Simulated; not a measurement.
Problem. SrTiO3 in space group I4/mcm (No. 140; Sr on 4b, Ti on 4c, O on 8h, O on 4a) is relaxed with the unnamed program at the PBEsol level (PAW). What lattice parameters of the conventional cell result?

Solution. a = 5.488 Å, c = 7.809 Å.

Problem. Give the free coordinates with the occupied sites.

Solution. In one choice of origin and axes:

| atom | site | symmetry | x | y | z |
|---|---|---|---|---|---|
| Sr | 4b | -42m | 0.0000 | 0.5000 | 0.2500 |
| Ti | 4c | 4/m.. | 0.0000 | 0.0000 | 0.0000 |
| O | 8h | m.2m | 0.2254 | 0.2746 | 0.0000 |
| O | 4a | 422 | 0.0000 | 0.0000 | 0.2500 |

Problem. Is it a metal or does it have a gap at this level?

Solution. A gap of 1.97 eV.

The first step of the workflow began from a Materials Project structure, measured or hypothetical; the Crystallography Open Database files this formula in space group No. 140, but the cells were not matched. It is not the phase usual at ambient conditions (space group No. 221). Symmetry was held in the PBEsol relaxation. At this level the phase is dynamically unstable (imaginary phonons). No spin polarisation was allowed. Scalar-relativistic: spin–orbit coupling is off unless named, which matters more the heavier the elements.

Potentials: the earlier of the program's two PAW sets. The files were generated under PBE; for other functionals the program regenerates the frozen cores, and for LDA and PBEsol the local potential too.
